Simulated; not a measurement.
**How far is this CaSb4 from the hull?**

Method: DFT PBE, scalar-relativistic, plane waves, PAW. All cells share a 420 eV cutoff and Γ-centred k meshes spaced at most about 0.3 Å⁻¹ (about 0.25 or finer for metals, 2π included). No spin polarisation.

Formation energies are uncorrected and refer to the elements' standard structures at the same level.

These are static total energies at zero pressure. These runs have no spin–orbit coupling, which can matter for Sb.

The competitors are the elements and 4 reference phases of this chemical system (from databases or known types: Ca11Sb10, Ca2Sb, Ca5Sb3, CaSb2), relaxed at the same level; other known phases may be missing.

The candidate was reached from: random cell.

```
Ca Sb
1.0
     5.61848    0.00000    0.00000
    -2.80924    4.86574    0.00000
     0.00000    0.00000    6.15232
Ca Sb
1 4
Direct
  0.00000 0.00000 0.50000
  0.33333 0.66667 0.50000
  0.66667 0.33333 0.50000
  0.33333 0.66667 0.00000
  0.66667 0.33333 0.00000
```

**Question.** Is it stable, and against what?

**Answer.** Not stable. Its formation energy is -0.118 eV/atom. The lowest competing mixture at this composition is this:

```
phase      space group             source  share of atoms  ΔE_f (eV/atom)
   Sb                -            element          0.4000         -0.0015
CaSb2  P2_1/m (No. 11)  Materials Project          0.6000          -0.621
```

The lowest database cell of Sb (-0.0015) lies slightly below the reference, hence the non-zero entry.

The mixture lies at -0.373 eV/atom, and the candidate lies 0.26 eV/atom above it. The candidate matches no cell in the subsets of the Crystallography Open Database and the Materials Project at hand. A phase this far over the hull is unlikely to be made.
